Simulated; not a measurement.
Consider the following.

Ge₂Sb₂TeSe₄:
```cif
data_Ge2Sb2Se4Te
_chemical_formula_sum 'Ge2 Sb2 Te1 Se4'
_space_group_name_H-M_alt 'P-3m1'
_space_group_IT_number 164
_space_group_name_Hall '-P 3 2"'
_cell_length_a 4.01408
_cell_length_b 4.01408
_cell_length_c 16.83247
_cell_angle_alpha 90.000
_cell_angle_beta 90.000
_cell_angle_gamma 120.000
loop_
_atom_site_label
_atom_site_type_symbol
_atom_site_symmetry_multiplicity
_atom_site_Wyckoff_symbol
_atom_site_fract_x
_atom_site_fract_y
_atom_site_fract_z
_atom_site_occupancy
Ge1 Ge 2 c 0.00000 0.00000 0.34784 1
Sb1 Sb 2 d 0.33333 0.66667 0.12414 1
Te1 Te 1 a 0.00000 0.00000 0.00000 1
Se1 Se 2 d 0.66667 0.33333 0.21735 1
Se2 Se 2 d 0.33333 0.66667 0.42381 1
```

This is the PBE+D3(BJ)-relaxed structure.

Q: All from DFT-PBE+D3(BJ) with PAW potentials, unless another level is named. Give the electronic character.

A: metallic (no gap).

Q: What about the density of states at the Fermi level?

A: 0.10 states/eV per atom (mean over ±0.08 eV).

Q: What about the formation energy from the elements (no fitted shifts)?

A: -0.19 eV/atom.

The start of the workflow was typed in or built on a structure type; neither database checked (COD, Materials Project) lists it. Its standing as an ambient phase is unchecked. The PBE+D3(BJ) relaxation kept the symmetry of its start; whether a distortion lowers the energy is not shown. The references are the lowest solids computed at this level, not always the standard phases. Spin–orbit coupling is left out wherever it is not named.

Potentials: the later of the program's two PAW sets.
